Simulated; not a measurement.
MgO in space group R-3m (No. 166; Pearson symbol hR16) at seven volumes, r²SCAN in a plane-wave PAW code, shape and atoms relaxed at each. One row is withheld.

```tsv
V (Å³/atom)	P (GPa)	gap on the k-mesh (eV)
8.526	18.79	5.87
8.807	11.55	5.56
9.088	5.34	5.26
9.369	0.02	4.99
9.650	?	?
9.931	-8.48	4.49
10.212	-11.85	4.26
```

**Question.** Fit the shown pressures and predict the withheld one.

**Answer.** P = (3/2)B₀(x^(7/2) − x^(5/2))[1 + (3/4)(B′ − 4)(x − 1)] with x = (V₀/V)^(2/3). Least squares on the six rows gives V₀ = 9.370 Å³/atom, B₀ = 164 GPa, B′ = 4.08. At V = 9.650, x = 0.9806 and P = -4.55 GPa. The run itself gave -4.55 GPa.

**Question.** Do the same for the gap.

**Answer.** A parabola in y = ln(V/V₀) gives E_g = 4.99 + (-8.9)y + (5)y² eV; at y = 0.0294 that is 4.73 eV. The run gave 4.73 eV.

The workflow started from a Materials Project entry (that database holds measured and hypothetical structures alike); the Crystallography Open Database copy checked does not list it. It is not the phase usual at ambient conditions (space group No. 225). The cell was relaxed with r²SCAN under the symmetry of its start; its stability against distortions is not shown here.

Potentials: the later of the program's two PAW sets.
